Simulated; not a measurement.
YIn (CsCl type) was relaxed and computed twice (plane waves, PAW), once with PBEsol and once with r²SCAN.

```csv
,run 1,run 2
cell,"a = b = c = 3.707 Å, α = β = γ = 90.00°","a = 3.756 Å, b = 3.756 Å, c = 3.756 Å, α = 90.00°, β = 90.00°, γ = 90.00°"
ΔH_f (eV/atom),-0.56,-0.62
B₀ by P(V) fit (GPa),63.1,60.7
```

**Question.** Which run used which functional?

**Answer.** Run 1 is PBEsol, run 2 is r²SCAN.

Standing as an ambient phase not checked: YIn, CsCl type. All cells were relaxed under the symmetry of their starts (and spin orders); stability against distortions was not tested throughout. Rows with no word on spin ran without spin polarisation. Scalar-relativistic: spin–orbit coupling is off unless named, which matters more the heavier the elements.

Potentials: the later of the program's two PAW sets.

The program is a plane-wave DFT code.

Formation energies count from the lowest solids of the elements computed at the same level, not from gases.
